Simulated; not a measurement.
Relaxation of LuPaO₄, step by step

Method: PBE, scalar-relativistic; no spin polarisation; PAW, 420 eV, 6×6×4 k-mesh, Gaussian smearing of 0.05 eV; PAW files: the program's generated set soft_2.

The chain of runs began from a structure of the Materials Project database, expanded in volume; all values here are this work's own. Such entries can be computed or ordered models and not known phases.

```yaml
crystal:
  lattice:
    - [3.8696642097, 0.0, 0.0]
    - [0.0, 3.8696642097, 0.0]
    - [0.0, 0.0, 5.433370071]
  atoms:
    - { symbol: Lu, position: [0.0, 0.0, 0.0] }
    - { symbol: O, position: [0.5, 0.0, 0.74636729] }
    - { symbol: O, position: [0.0, 0.5, 0.25363271] }
    - { symbol: O, position: [0.5, 0.0, 0.25363271] }
    - { symbol: O, position: [0.0, 0.5, 0.74636729] }
    - { symbol: Pa, position: [0.5, 0.5, 0.5] }
basis:
  ecutwfc: 420
  ecutrho_ratio: 4
kpoints:
  mp_grid: { grid: [6, 6, 4] }
hamiltonian:
  xc: pbe
scf:
  occupations: { method: gaussian, width: 0.05 }
output:
  forces: true
  stress: true
  eigenvalues: true
relax:
  f_tol: 0.04
  max_steps: 40
  cell: { stress_tol: 0.4, fix: [volume] }
```

Launched as:
```sh
dft run input.yaml --threads 8 --pin off --max-ram 12288MiB --backend cpu --events-out ev --progress --plain --runs-dir out
```

Positions (Å) and forces (eV/Å) at the first step:

```xyz
6
Lattice="3.870 0.000 0.000 0.000 3.870 0.000 0.000 0.000 5.433" Properties=species:S:1:pos:R:3:forces:R:3 pbc="T T T"
Lu    0.000    0.000    0.000    0.000    0.000    0.000
O     1.935    0.000    4.055    0.000    0.000   -0.532
O     0.000    1.935    1.378    0.000    0.000    0.532
O     1.935    0.000    1.378    0.000    0.000    0.532
O     0.000    1.935    4.055    0.000    0.000   -0.532
Pa    1.935    1.935    2.717    0.000    0.000    0.000
```

**Question.** Where does the relaxation end?

**Answer.** After 5 further evaluations the energy is 5.3 meV/atom lower and the largest force component 0.000 eV/Å; space group P4/mmm. The volume was held, and the pressure there is -10.6 GPa, so this isn't the equilibrium cell.
```xyz
6
Lattice="3.862 0.000 0.000 0.000 3.862 0.000 0.000 0.000 5.454" Properties=species:S:1:pos:R:3 pbc="T T T"
Lu    0.000    0.000    0.000
O     1.931    0.000    4.042
O     0.000    1.931    1.412
O     1.931    0.000    1.412
O     0.000    1.931    4.042
Pa    1.931    1.931    2.727
```

The course:

| step | E − E(end) (meV/atom) | largest force component (eV/Å) | P (GPa) | a (Å) | b (Å) | c (Å) | accepted |
| --- | --- | --- | --- | --- | --- | --- | --- |
| 1 | 5.26 | 0.532 | -11.45 | 3.870 | 3.870 | 5.433 | yes |
| 2 | 10.18 | 0.769 | -9.14 | 3.858 | 3.858 | 5.467 | no |
| 3 | 0.17 | 0.022 | -10.62 | 3.858 | 3.858 | 5.466 | yes |
| 4 | 0.12 | 0.016 | -10.62 | 3.859 | 3.859 | 5.463 | yes |
| 5 | 0.07 | 0.000 | -10.62 | 3.862 | 3.862 | 5.454 | yes |
| 6 | 0.00 | 0.000 | -10.62 | 3.862 | 3.862 | 5.454 | yes |

Late in the path the plane-wave basis is renewed for the changed cell, which shifts energy and pressure at the same geometry (Pulay error), so rows before the renewal hold an offset.

Step 2 in full:

```xyz
6
Lattice="3.858 0.000 0.000 0.000 3.858 0.000 0.000 0.000 5.467" Properties=species:S:1:pos:R:3:forces:R:3 pbc="T T T"
Lu    0.000    0.000    0.000    0.000    0.000    0.000
O     1.929    0.000    4.012    0.000    0.000    0.769
O     0.000    1.929    1.455    0.000    0.000   -0.769
O     1.929    0.000    1.455    0.000    0.000   -0.769
O     0.000    1.929    4.012    0.000    0.000    0.769
Pa    1.929    1.929    2.734    0.000    0.000    0.000
```

It ran for 8.2 s on 8 threads of Arm Neoverse V1, on a shared host, peak memory 0.59 GiB.

Scalar-relativistic only: spin–orbit splittings of the heavy atoms' levels are missing.
